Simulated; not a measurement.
Data:

BP:
```xyz
4
Lattice="3.2002 0.0000 0.0000 -1.6001 2.7714 0.0000 0.0000 0.0000 7.5916" Properties=species:S:1:pos:R:3 pbc="T T T"
B      0.0000     1.8476     1.8979
B      1.6001     0.9238     5.6937
P      0.0000     1.8476     5.6937
P      1.6001     0.9238     1.8979
```

This is the PBE+D3(BJ)-relaxed structure.

All from PBE+D3(BJ) (plane waves, PAW), unless another level is named. Estimate the Bader charges.

B +0.77, P -0.77 e.

Space group P6_3/mmc. A made-up cell: these elements were put on the sites of a structure type; neither database checked (COD, Materials Project) lists it. It is not the phase usual at ambient conditions (space group No. 216). The cell was relaxed with PBE+D3(BJ) under the symmetry of its start; phonons on a q-mesh show weakly imaginary modes.

Potentials: the later of the program's two PAW sets.
